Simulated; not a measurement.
This cell of IrO₂ (rutile) is off equilibrium:

```yaml
crystal:
  lattice:
    - [4.52931, 0.00000, 0.00000]
    - [0.00000, 4.52931, 0.00000]
    - [0.00000, 0.00000, 3.17991]
  atoms:
    - { symbol: Ir, position: [0.96467, 0.00000, 0.00000] }
    - { symbol: Ir, position: [0.50000, 0.50000, 0.50000] }
    - { symbol: O, position: [0.30844, 0.30844, 0.00000] }
    - { symbol: O, position: [0.80844, 0.19156, 0.50000] }
    - { symbol: O, position: [0.19156, 0.80844, 0.50000] }
    - { symbol: O, position: [0.69156, 0.69156, 0.00000] }
```

Level of theory: PBE (plane waves to 420 eV, PAW, scalar-relativistic). k mesh 8×8×12 (Γ-centred), Fermi-Dirac smearing 0.05 eV. Energies are smeared free energies. Stress and pressure are positive under compression. With partly filled bands, energies and forces of such displacements shift with the k mesh and the smearing. IrO2 is run without spin polarisation and with no Hubbard U. IrO2 was relaxed with its symmetry unable to fall. Spin-orbit coupling is left out, though Ir is heavy. The PAW data are the program's earlier set.

### Question
Predict the force on every atom, in eV/Å.

### Answer
```
atom      Fx      Fy     Fz
----  ------  ------  -----
Ir1    5.459  -0.328  0.000
Ir2   -0.665   0.017  0.000
O3    -0.613  -0.421  0.000
O4    -1.622   1.079  0.000
O5    -1.324   0.751  0.000
O6    -1.235  -1.098  0.000
```

### Question
Give the stress tensor in GPa and the pressure.

### Answer
```
    1.1      1.5      0.0
    1.5      4.6      0.0
    0.0      0.0      2.4
```
The pressure, a third of the trace, is 2.7 GPa.

### Question
In it atom 1 sits (-0.160, 0.000, 0.000) Å away from its relaxed site. What is its energy relative to the relaxed cell?

### Answer
440 meV/cell.

(A displaced cell: forces are minus the slopes of the energy, force constants its curvatures, and phonons follow from these.)
